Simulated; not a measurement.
**Two-dimensional Cr2F2N, first-principles data**

Cr2F2N:
```yaml
crystal:
  lattice:
    - [3.01994, 0.00000, 0.00000]
    - [0.00000, 5.30634, 0.00000]
    - [0.00000, 0.00000, 35.00000]
  atoms:
    - { symbol: F, position: [0.50000, 0.83897, 0.43562] }
    - { symbol: Cr, position: [0.50000, 0.17381, 0.46887] }
    - { symbol: N, position: [0.00000, 0.00000, 0.50000] }
    - { symbol: Cr, position: [0.50000, 0.82619, 0.53113] }
    - { symbol: F, position: [0.50000, 0.16103, 0.56438] }
    - { symbol: F, position: [0.00000, 0.33897, 0.43562] }
    - { symbol: Cr, position: [0.00000, 0.67381, 0.46887] }
    - { symbol: N, position: [0.50000, 0.50000, 0.50000] }
    - { symbol: Cr, position: [0.00000, 0.32619, 0.53113] }
    - { symbol: F, position: [0.00000, 0.66103, 0.56438] }
```
The run is spin-polarised; directions of the spins, atom by atom: 0 ↑ 0 ↑ 0 0 ↓ 0 ↓ 0.
Free-standing layer in the xy plane with vacuum along z and no interaction between images.

Method: PBE in a plane-wave PAW code. Lattice and atoms are relaxed at this level; other levels are named.

**Structure**

```json
{
  "In-plane lattice": "a = 3.020 Å, b = 5.306 Å",
  "distance_between_the_outermost_nuclei": "4.51 Å"
}
```

**Electronic structure**

```json
{
  "electronic_character": "metallic",
  "work_function": "5.02 eV"
}
```

**Magnetism**

```json
{
  "magnetic_order": "antiferromagnetic",
  "net_moment": "0.00 μB per atom"
}
```

Space group C2/m (M2XT2 MXene (fcc sites)-type). The layer was typed in or built on a layer type; whether it exists free-standing was not checked. The cell was relaxed with PBE under the symmetry of its start, as lowered by the spin order; whether a distortion lowers the energy is not shown. Spin order of the final state: antiferromagnetic, chosen from 4 collinear starts compared on coarse meshes (ties went to the first, and starts can fall back to one state), not a proven ground state. The program gave a warning on the electronic state, which may not be the lowest. No Hubbard U is applied. The compound may be a true metal, but semilocal functionals without U, or a wrong spin order, can also close a gap.

Potentials: the later of the program's two PAW sets.
